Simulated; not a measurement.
**Fixed-spin-moment curve of CmAs**

The cell (2 atoms) is CmAs as a measured crystal structure (space group Fm-3m). Source: COD entry 1008976; the sample's temperature and pressure aren't taken into account, and it need not be the stable phase.

```xyz
2
Lattice="0.0000 2.9505 2.9505 2.9505 0.0000 2.9505 2.9505 2.9505 0.0000" Properties=species:S:1:pos:R:3 pbc="T T T"
Cm    2.9505    2.9505    2.9505
As    0.0000    0.0000    0.0000
```

Atoms are numbered from 1 in the order listed.

Method: DFT, PBE, PAW, plane waves, scalar-relativistic in a development build ahead of 0.2.0.

```json
{
  "Plane-wave cutoff": "420 eV",
  "k-point mesh": "6×6×6 (Γ-centred)",
  "Occupations": "Gaussian smearing, 0.05 eV"
}
```

The total moment includes the space between the atomic spheres.

Spin–orbit coupling is left out, so orbital moments of the f shell are missing. A semilocal functional without U tends to delocalise d and f electrons. The cell's symmetry can hold the f shell in a filling that isn't the lowest.

For a metal this mesh leaves errors of several meV/atom.

The total moment of the cell is held fixed (separate Fermi levels for the two spins), shared at the start among the Cm atoms with one sign; no search for lower states follows. F is the free energy per cell, and F(lowest) that of the lowest run, the runs with a free moment included. A row is the solution that its start led to, not a proven minimum at that M. The cell holds one magnetic atom, so only parallel order fits; orders in a larger cell may lie lower. The program warns that the SCF threshold is loose for stress, so pressures can be off by 0.1 GPa or more.

The run at M = 5.00 μB took 1.9 s on 2 threads of Arm Neoverse V1, on a shared host, peak memory 0.32 GiB.

```
fixed M (μB/cell)  F − F(lowest) (meV/cell)  moments of Cm1 As2 (μB)  pressure (GPa)
             1.00                      4613               1.08 -0.08            -4.3
             3.00                      3518               3.42 -0.22            -3.7
             5.00                      1545               5.62 -0.36            -2.7
             7.00                         2               6.71 -0.08             1.3
             9.00                      2761                7.19 0.55             5.7
```

The lowest fixed-moment run is the one at M = 7.00 μB (2 meV). With the constraint released: “usual moment scaled by 0.1, free total moment [Cm1 0.70 μB]” ends at 6.97 μB, 0 meV; “usual moment, free total moment [Cm1 7.00 μB]” ends at 6.97 μB, 0 meV.
